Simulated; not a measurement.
Input and command of a calculation (plane waves; scalar-relativistic PAW potentials unless the input names others):

```yaml
crystal:
  lattice:
    - [4.0095206008, 0.0, 0.0]
    - [0.0, 4.0095206008, 0.0]
    - [0.0, 0.0, 4.0095206008]
  atoms:
    - { symbol: Ir, position: [0.5, 0.5, 0.5] }
    - { symbol: Pb, position: [0.0, 0.0, 0.0] }
    - { symbol: O, position: [0.5, 0.0, 0.5] }
    - { symbol: O, position: [0.5, 0.5, 0.0] }
    - { symbol: O, position: [0.0, 0.5, 0.5] }
basis:
  ecutwfc: 420
kpoints:
  mp_grid: { grid: [15, 15, 15] }
hamiltonian:
  xc: pbe
scf:
  occupations: { method: gaussian, width: 0.1 }
  convergence: { dr2_threshold: 1.0e-11 }
output:
  forces: true
  eigenvalues: true
  stress: true
```

```bash
dft run input.yaml --threads 2 --pin off --max-ram 5120MiB --backend cpu --events-out ev --progress --plain --runs-dir out
```

Abridged log:
```
Basis set: ecut = 420 eV, 1237 PW (Γ), exchange–correlation on 54×54×54 points (8 copies of the dense FFT grid, shifted against one another)
Bands: 30, of which v1, the nominal top of the filled ones, is band 25 counted from 1 (24 counted from 0)
Symmetry: 48 space group operations
k-points: 120 of 3375
SCF iter   1: F=—  HF=-25539.788770 eV  |F-HF|=—  |Δ(HF+E_count)|=         —  Δρ=1.08e-2  dr2=2.38e-2  ethr=1.77e-3  ⟨swp⟩=6.1  Hψ=14973  notcnv=0
SCF iter   2: F=—  HF=-25539.786086 eV  |F-HF|=—  |Δ(HF+E_count)|=   2.68e-3  Δρ=5.66e-3  dr2=8.12e-3  ethr=4.85e-5  ⟨swp⟩=1.6  Hψ=4822  notcnv=0
SCF iter   3: F=—  HF=-25539.783986 eV  |F-HF|=—  |Δ(HF+E_count)|=   2.10e-3  Δρ=5.50e-4  dr2=4.47e-4  ethr=1.66e-5  ⟨swp⟩=2.1  Hψ=5905  notcnv=0  defer=3
SCF iter   4: F=—  HF=-25539.783825 eV  |F-HF|=—  |Δ(HF+E_count)|=   1.61e-4  Δρ=2.30e-4  dr2=1.76e-5  ethr=9.11e-7  ⟨swp⟩=2.5  Hψ=5566  notcnv=0  defer=4
SCF iter   5: F=—  HF=-25539.784609 eV  |F-HF|=—  |Δ(HF+E_count)|=   7.84e-4  Δρ=5.81e-5  dr2=1.90e-6  ethr=3.60e-8  ⟨swp⟩=2.1  Hψ=6198  notcnv=0  defer=4
SCF iter   6: F=—  HF=-25539.784610 eV  |F-HF|=—  |Δ(HF+E_count)|=   1.16e-6  Δρ=1.56e-5  dr2=1.08e-7  ethr=3.87e-9  ⟨swp⟩=2.7  Hψ=6301  notcnv=0  defer=3
SCF iter   7: F=—  HF=-25539.784611 eV  |F-HF|=—  |Δ(HF+E_count)|=   4.49e-8  Δρ=3.06e-6  dr2=5.12e-9  ethr=2.21e-10  ⟨swp⟩=2.0  Hψ=4901  notcnv=0  defer=3
SCF iter   8: F=—  HF=-25539.784611 eV  |F-HF|=—  |Δ(HF+E_count)|=   4.22e-9  Δρ=5.77e-7  dr2=1.05e-10  ethr=1.04e-11  ⟨swp⟩=2.0  Hψ=5644  notcnv=0  defer=3
SCF iter   9: F=-25539.784611 eV  HF=-25539.784611 eV  |F-HF|=0.00e0  |Δ(HF+E_count)|=  1.38e-10  Δρ=1.28e-7  dr2=5.59e-12  ethr=1.00e-12  ⟨swp⟩=8.8  Hψ=17496  notcnv=0
SCF 1 converged in 9 iterations: F = -25539.784611 eV  dr2 = 5.59e-12
SCF converged after 9 iterations
Free energy (F): -25539.784611 eV
Harris-Foulkes:  -25539.784611 eV  (|F-HF|=0.00e0)
Internal energy: -25539.763856 eV  (E = F + TS)
E sigma→0 (E₀):  -25539.774233 eV
Entropy (-TS):   -0.020755 eV (-4.151 meV/atom)
Fermi energy:    13.331292 eV
--- Forces (eV/Å), atoms counted from 1 ---
  atom   1  Ir     0.00000000     0.00000000     0.00000000
  atom   2  Pb     0.00000000     0.00000000     0.00000000
  atom   3  O      0.00000000     0.00000000     0.00000000
  atom   4  O      0.00000000     0.00000000     0.00000000
  atom   5  O      0.00000000     0.00000000     0.00000000
--- Stress (GPa, compression-positive) ---
        0.177433       0.000000       0.000000
        0.000000       0.177433       0.000000
        0.000000       0.000000       0.177433
  P = ⅓ Tr σ = 0.1774 GPa (1.774 kbar)
```

Apart from outputs, empty bands and the relaxation, which only the reference makes, the input differs from a reference run on usual settings in kpoints.mp_grid.grid: [10, 10, 10] → [15, 15, 15]; scf.convergence.dr2_threshold: not typed → 1e-11. The reference, at the same geometry, ended its own course with pressure 0.04 GPa, largest force 0.000 eV/Å, no gap on the mesh. This run converged in 9 SCF iterations with an energy at zero smearing 0.12 meV/atom above the reference's, pressure 0.18 GPa, largest force 0.000 eV/Å, no gap on the mesh.

Time: 2 s on 2 threads of AMD EPYC 9R45 96-Core Processor (Zen 5), on a shared host, peak memory 0.54 GiB.